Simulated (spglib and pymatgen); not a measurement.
## HfTc structure problem

An unreduced description of a crystal follows.

```xyz
2
Lattice="0.0000 -3.2474 0.0000 0.0000 3.2474 -3.2474 3.2474 3.2474 3.2474" Properties=species:S:1:pos:R:3 pbc="T T T"
Hf     1.4235     2.7720    -0.9624
Tc     3.0472     4.3957     0.6613
```

Q: What is the symmetry of this crystal? Give space group, standard cell and sites.

A: Cubic, point group m-3m, Pearson symbol cP2, CsCl type structure; the primitive cell holds 2 atoms. Sites, in one of the equivalent choices of origin:

Space group Pm-3m (No. 221); a = b = c = 3.2474 Å, α = β = γ = 90.00°

```csv
atom,site,symmetry,x,y,z
Hf,1a,m-3m,0.0000,0.0000,0.0000
Tc,1b,m-3m,0.5000,0.5000,0.5000
```

Coordinates from mp-11460 of the Materials Project (computed, not measured). Worked out with spglib and pymatgen to 0.01 Å.
